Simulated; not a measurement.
Crystals of one space group, with the same sites and like axis ratios (P6_3/mmc), relaxed and computed with an electronic-structure code at the PBE level (PAW).

```csv
crystal,a (Å),V (Å³/atom),spin order and moments (μB),B₀ by P(V) fit (GPa),ΔH_f (eV/atom)
V2Si,4.259,13.07,moments vanished,188,-0.36
Nb2Si,…,…,not spin-polarised,…,…
SiMo2,4.461,14.69,not spin-polarised,228,-0.07
Ta2Si,4.578,16.37,not spin-polarised,195,-0.21
SiW2,4.471,14.95,not spin-polarised,249,0.24
```

Task: Some entries are withheld; supply them.

Result: 
- Nb2Si, a (Å): 4.582
- Nb2Si, V (Å³/atom): 16.35
- Nb2Si, B₀ by P(V) fit (GPa): 182
- Nb2Si, ΔH_f (eV/atom): -0.35

Constructed cells (a structure type filled with these elements, in neither database checked): V2Si, P6_3/mmc (Si on 2c, V on 2a, V on 2d); Nb2Si, P6_3/mmc (Si on 2c, Nb on 2a, Nb on 2d); SiMo2, P6_3/mmc (Si on 2c, Mo on 2a, Mo on 2d); Ta2Si, P6_3/mmc (Si on 2c, Ta on 2a, Ta on 2d); SiW2, P6_3/mmc (Si on 2c, W on 2a, W on 2d). Began spin-polarised and lost the moments: V2Si, P6_3/mmc (Si on 2c, V on 2a, V on 2d). All cells were relaxed under the symmetry of their starts (and spin orders); stability against distortions was not tested throughout. Rows with no word on spin ran without spin polarisation. Spin–orbit coupling is left out wherever it is not named.

Potentials: the later of the program's two PAW sets.

Formation energies count from the lowest solids of the elements computed at the same level, not from gases.
